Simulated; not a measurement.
**Coordination and 139La quadrupole coupling in La5AgS8**

Cell: a Materials Project structure (computed, not necessarily an observed phase), taken as it stands.

Space group I-4 (No. 82); a = 8.7000, c = 8.7834 Å.

```
site  Wyckoff  site symmetry       x       y       z
 La1       8g              1  0.6338  0.2491  0.1312
 La5       2c           -4..  0.0000  0.5000  0.2500
  Ag       2a           -4..  0.0000  0.0000  0.0000
  S7       8g              1  0.5773  0.3177  0.8151
  S8       8g              1  0.1791  0.4309  0.5471
```

One atom of each set is listed; the run and its k-mesh use a cell of 14 atoms with edges of 7.56, 7.56, 7.56 Å.

Computed with an electronic-structure code: DFT, r2SCAN, plane waves and PAW, scalar-relativistic, 500 eV cutoff, Γ-centred 5×5×5 k-points, Fermi–Dirac smearing 0.02 eV.

Q(139La) = 206.0 mb.

(1) Order the La environments from the weakest to the strongest quadrupole coupling.
A. La5: 8 S at 2.90–3.10 Å
B. La1: 8 S at 2.88–3.23 Å

Results:

(1) A (20.9 MHz, η = 0.00), B (38.0 MHz, η = 0.34).

An axis of threefold or higher order runs through La5, so V_zz lies along it and η is zero. Like point charges on the first shell alone (each adding as 1/d³) would give the same order.

Without spin–orbit coupling (the program notes it for La) the gradients can shift by some per cent, and by up to a factor of two, as the program warns.

Time and hardware: the run behind this (14 atoms in its input) took 3.7 min of wall time on one thread of Arm Neoverse V1. Command: `dft run input.yaml --threads 1 --pin off --max-ram 2560MiB --backend cpu --events-out ev --progress --plain --runs-dir out`. The host was shared with other jobs. The program was a development build.
